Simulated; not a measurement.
A starting guess for ZnS:

```xyz
2
Lattice="0.0000 2.7046 2.7046 2.7046 0.0000 2.7046 2.7046 2.7046 0.0000" Properties=species:S:1:pos:R:3 pbc="T T T"
S      4.0570     4.0570     4.0570
Zn     0.0000     0.0000     0.0000
```

Problem. What pressure does plane-wave PAW PBE find here?

Solution. 1.4 GPa.

Problem. Cell and atoms are relaxed under the start's symmetry. What changes?

Solution. The volume grows by 1.9 % and the energy changes by -2 meV/atom; space group F-43m. Structure at the end of this first relaxation, on an 8×8×8 k-mesh:
```xyz
2
Lattice="0.0000 2.7216 2.7216 2.7216 0.0000 2.7216 2.7216 2.7216 0.0000" Properties=species:S:1:pos:R:3 pbc="T T T"
S      4.0824     4.0824     4.0824
Zn     0.0000     0.0000     0.0000
```

The cell was relaxed with PBE under the symmetry of its start.

Potentials: the later of the program's two PAW sets.
